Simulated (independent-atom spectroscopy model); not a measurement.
# HoAl: X-ray fluorescence

Material: HoAl, density 6.968 g/cm³ (from a DFT-relaxed cell). Simulated primary fluorescence of a thick homogeneous sample (Sherman equation, xraylib cascade cross sections); no secondary enhancement or detector response. Only a fixed set of main lines is modelled (Kα, Kβ; from Sc Lℓ, Lη, Lα, Lβ1-4,6,15, Lγ1-3; from Gd Mα and Mβ, which are rough), and Siegbahn partners within 80 eV are merged at their weighted mean. Lines under 1 keV or 0.3 % are left out.

Conditions: 12 keV photons, incidence 45°, take-off 45° from the surface.

| energy (keV) | assignment | relative intensity | depth (μm) |
| --- | --- | --- | --- |
| 1.348 | Ho Mα1,2 | 2.5 | 0.68 |
| 1.388 | Ho Mβ | 0.38 | 0.27 |
| 5.943 | Ho Lℓ | 3.6 | 2.5 |
| 6.716 | Ho Lα1,2 | 100.0 | 2.9 |
| 6.790 | Ho Lη | 1.6 | 3.0 |
| 7.471 | Ho Lβ4 | 10.2 | 3.4 |
| 7.526 | Ho Lβ1 | 69.3 | 3.4 |
| 7.635 | Ho Lβ6 | 1.2 | 3.4 |
| 7.653 | Ho Lβ3 | 14.5 | 3.5 |
| 7.910 | Ho Lβ2,15 | 20.7 | 3.6 |
| 8.757 | Ho Lγ1 | 9.2 | 2.5 |
| 9.072 | Ho Lγ2,3 | 4.0 | 2.2 |

The depth is the 1/e sampling depth of each line in this geometry.

No peak is listed for Al: its lines are not excited, lie outside the range or fall under the cut.
